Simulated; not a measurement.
Here is the system:

PbO$_{2}$:
```yaml
crystal:
  lattice:
    - [5.08216, 0.00000, 0.00000]
    - [0.00000, 5.08216, 0.00000]
    - [0.00000, 0.00000, 3.44332]
  atoms:
    - { symbol: Pb, position: [0.00000, 0.00000, 0.00000] }
    - { symbol: Pb, position: [0.50000, 0.50000, 0.50000] }
    - { symbol: O, position: [0.30805, 0.30805, 0.00000] }
    - { symbol: O, position: [0.19195, 0.80805, 0.50000] }
    - { symbol: O, position: [0.69195, 0.69195, 0.00000] }
    - { symbol: O, position: [0.80805, 0.19195, 0.50000] }
```

This is the PBE-relaxed structure.

Q: All from the unnamed program at the PBE level (PAW), unless another level is named. Estimate the electronic character.

A: metallic (no gap).

Q: What about the formation energy from the elements (no fitted shifts)?

A: -0.77 eV/atom.

Q: And the density of states at the Fermi level?

A: 0.06 states/eV per atom (mean over ±0.08 eV).

Space group P4_2/mnm (rutile). Symmetry was held in the PBE relaxation. The references are the lowest solids computed at this level, not always the standard phases (solids in place of the gases). Spin–orbit coupling is left out wherever it is not named.

Potentials: the later of the program's two PAW sets.
